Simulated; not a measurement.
Starting cell, YN (rock salt):

```yaml
crystal:
  lattice:
    - [0.00000, 4.90583, 4.90583]
    - [2.45292, 0.00000, 2.45292]
    - [2.45292, 2.45292, 0.00000]
  atoms:
    - { symbol: N, position: [0.00000, 0.00000, 0.00000] }
    - { symbol: N, position: [0.50000, 0.00000, 0.00000] }
    - { symbol: Y, position: [0.25000, 0.50000, 0.50000] }
    - { symbol: Y, position: [0.75000, 0.50000, 0.50000] }
```

A phonon eigenvector at L = (0.5, 0.0, 0.0) is frozen into this cell: atom i moves by Q times the vector below, so Q is the largest atomic displacement, in Å. The cell is held. It is one choice among 2 degenerate patterns. (q is in reciprocal vectors of the primitive cell; the cell shown is doubled to hold the pattern.)

```
atom       x       y       z
----  ------  ------  ------
Y3    -0.285   0.520  -0.805
Y4     0.285  -0.520   0.805
```

Atoms not listed stay in place.

Level of theory: PBE (plane waves to 420 eV, PAW, scalar-relativistic). k mesh 6×12×12 (Γ-centred), Fermi-Dirac smearing 0.05 eV. YN is run without spin polarisation. YN was relaxed with its symmetry unable to fall.

```csv
Q (Å),−dE/dQ from forces (eV/Å)
-0.100,1.163
-0.083,0.967
-0.067,0.772
-0.050,0.579
-0.033,0.385
-0.017,0.193
0.000,0.000
0.017,-0.193
0.033,-0.385
0.050,-0.579
0.067,-0.772
0.083,-0.967
0.100,-1.163
```

Question: What harmonic wavenumber does the curvature at Q = 0 give?

Answer: 133 cm⁻¹. E″ = 11.55 eV/Å², M = Σ mᵢ|uᵢ|² = 177.8 u, ν̃ = 521.5·√(|E″|/M).

(A displaced cell: forces are minus the slopes of the energy, force constants its curvatures, and phonons follow from these.)
